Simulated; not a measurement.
A starting guess for SrCl2:

```yaml
crystal:
  lattice:
    - [0.00000, 3.48835, 3.48835]
    - [3.48835, 0.00000, 3.48835]
    - [3.48835, 3.48835, 0.00000]
  atoms:
    - { symbol: Sr, position: [0.00000, 0.00000, 0.00000] }
    - { symbol: Cl, position: [0.25000, 0.25000, 0.25000] }
    - { symbol: Cl, position: [0.75000, 0.75000, 0.75000] }
```

### Question
What pressure does plane-wave PAW PBE find here?

### Answer
1.0 GPa.

### Question
Cell and atoms are relaxed under the start's symmetry. What changes?

### Answer
The volume grows by 2.7 % and the energy changes by -2 meV/atom; space group Fm-3m. Structure at the end of this first relaxation, on a coarse k-mesh:
```yaml
crystal:
  lattice:
    - [0.00000, 3.51921, 3.51921]
    - [3.51921, 0.00000, 3.51921]
    - [3.51921, 3.51921, 0.00000]
  atoms:
    - { symbol: Sr, position: [0.00000, 0.00000, 0.00000] }
    - { symbol: Cl, position: [0.25000, 0.25000, 0.25000] }
    - { symbol: Cl, position: [0.75000, 0.75000, 0.75000] }
```

The PBE relaxation kept the symmetry of its start.

Potentials: the later of the program's two PAW sets.
